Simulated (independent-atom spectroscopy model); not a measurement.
Angle-resolved photoemission from 5.7 nm BN on InP

Calculated: angle-resolved photoelectron peak ratio of a uniform film on a substrate, with effective attenuation lengths from TPP-2M inelastic mean free paths (nominal band gaps) corrected for elastic scattering by the single-scattering albedo, Dirac-Hartree-Slater cross sections, magic-angle geometry in the dipole approximation. Angles are from the surface normal. Film BN (1.9 g/cm³) on InP (4.81 g/cm³), photon energy 5414.7 eV, peaks N 1s (film) and In 2p3/2 (substrate).

Attenuation lengths: 10.6 nm for the film peak in the film, 4.18 nm for the substrate peak in the film and 2.98 nm in the substrate.

The ratio is R = R∞·[1 − exp(−d/(L_f cos θ))]/exp(−d/(L_s cos θ)), with L_f and L_s the first two lengths and R∞ = 0.08457 the ratio of the bulk signals, which holds the third.

```tsv
emission angle (°)	film/substrate ratio
0	0.138
10	0.142
20	0.157
30	0.189
40	0.253
45	0.310
50	0.400
55	0.555
```
